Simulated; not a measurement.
Scan of one atom of the cell for TiSi2 (C54 type, space group Fddd)

Relaxed TiSi2 (C54 type, space group Fddd):

```
CELL_PARAMETERS angstrom
      0.00000     4.09012     4.24970
      2.38007     0.00000     4.24970
      2.38007     4.09012     0.00000
ATOMIC_POSITIONS crystal
  Si 0.66373 0.33627 0.66373
  Si 0.33627 0.66373 0.33627
  Si 0.58627 0.91373 0.58627
  Si 0.91373 0.58627 0.91373
  Ti 0.00000 0.00000 0.00000
  Ti 0.25000 0.25000 0.25000
```

In each cell atom 6 (Ti, nearest neighbour Si at 2.536 Å; its periodic images, 4.7 Å or more away, move with it) moves by s·(1.000, 0.000, 0.000) (along Cartesian x), the rest being held.

Level of theory: PBEsol (plane waves to 420 eV, PAW, scalar-relativistic). k mesh 10×10×10 (Γ-centred), Fermi-Dirac smearing 0.05 eV. The energy includes the smearing's −TS. Compression counts positive. With partly filled bands, energies and forces of such displacements shift with the k mesh and the smearing. F∥ is the force on the atom along that direction. The PAW data are the program's earlier set. TiSi2 is run without spin polarisation. TiSi2 was relaxed with its symmetry unable to fall. ΔE is measured from the undisplaced structure.

```json
[
 {"s (Å)": "-0.250", "ΔE (meV/cell)": "424", "P (GPa)": "2.2", "F∥ (eV/Å)": "3.434"},
 {"s (Å)": "-0.200", "ΔE (meV/cell)": "270", "P (GPa)": "1.4", "F∥ (eV/Å)": "2.723"},
 {"s (Å)": "-0.150", "ΔE (meV/cell)": "152", "P (GPa)": "0.8", "F∥ (eV/Å)": "2.028"},
 {"s (Å)": "-0.100", "ΔE (meV/cell)": "67", "P (GPa)": "0.4", "F∥ (eV/Å)": "1.347"},
 {"s (Å)": "-0.050", "ΔE (meV/cell)": "17", "P (GPa)": "0.1", "F∥ (eV/Å)": "0.672"},
 {"s (Å)": "0.000", "ΔE (meV/cell)": "0", "P (GPa)": "0.0", "F∥ (eV/Å)": "0.000"},
 {"s (Å)": "0.050", "ΔE (meV/cell)": "17", "P (GPa)": "0.1", "F∥ (eV/Å)": "-0.672"},
 {"s (Å)": "0.100", "ΔE (meV/cell)": "67", "P (GPa)": "0.4", "F∥ (eV/Å)": "-1.347"},
 {"s (Å)": "0.150", "ΔE (meV/cell)": "152", "P (GPa)": "0.8", "F∥ (eV/Å)": "-2.028"},
 {"s (Å)": "0.200", "ΔE (meV/cell)": "270", "P (GPa)": "1.4", "F∥ (eV/Å)": "-2.723"},
 {"s (Å)": "0.250", "ΔE (meV/cell)": "424", "P (GPa)": "2.2", "F∥ (eV/Å)": "-3.434"}
]
```

Key numbers:

- Energy at s = 0.250 Å = 424 meV/cell
- Force along the line at s = -0.250 Å = 3.43 eV/Å
- Symmetry of the curve = even: the same for both signs
- Shape of the curve = a single well with its minimum at or next to zero displacement
- Force constant k = d²E/ds² at s = 0 (finite differences) = 13.4 eV/Å²
- Harmonic estimate at the end of the scan = ½ks² = 420 meV/cell against the computed 424 meV/cell, so the well is close to harmonic there

(A displaced cell: forces are minus the slopes of the energy, force constants its curvatures, and phonons follow from these.)
